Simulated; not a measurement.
hypothetical Pt (diamond)

```xyz
2
Lattice="0.0000 2.8441 2.8441 2.8441 0.0000 2.8441 2.8441 2.8441 0.0000" Properties=species:S:1:pos:R:3 pbc="T T T"
Pt     1.4221     1.4221     1.4221
Pt     0.0000     0.0000     0.0000
```

Calculation: PBEsol (plane waves to 420 eV, PAW, scalar-relativistic). DFPT wavenumbers on a 14×14×14 k mesh, in cm⁻¹ and rounded to 5; i marks imaginary ones, q is in fractions of the reciprocal vectors of the cell shown, and the three acoustic modes at Γ are left out. The program warned that its band solver left a few bands short of their tolerance. Pt is run without spin polarisation. Pt was placed on the diamond prototype; in this space group it isn't among the measured cells at hand, so it is a hypothetical phase, unless it forms under other conditions; the measured ambient cells at hand have space group No. 225. Pt was relaxed with its symmetry unable to fall. Spin-orbit coupling is left out, though Pt is heavy.

Does any mode at Γ, L = (0.5, 0.0, 0.0), X = (0.5, 0.5, 0.0) come out imaginary?

Unstable at this level: the lowest modes are about 30i cm⁻¹, at both L = (0.5, 0.0, 0.0) and X = (0.5, 0.5, 0.0).

Predict the phonon wavenumbers at Γ, L = (0.5, 0.0, 0.0), X = (0.5, 0.5, 0.0).


```json
[
 {"q": "Γ", "wavenumbers (cm⁻¹)": "180 (×3)"},
 {"q": "L = (0.5, 0.0, 0.0)", "wavenumbers (cm⁻¹)": "30i (×2), 75, 160, 170 (×2)"},
 {"q": "X = (0.5, 0.5, 0.0)", "wavenumbers (cm⁻¹)": "30i (×2), 130 (×2), 180 (×2)"}
]
```
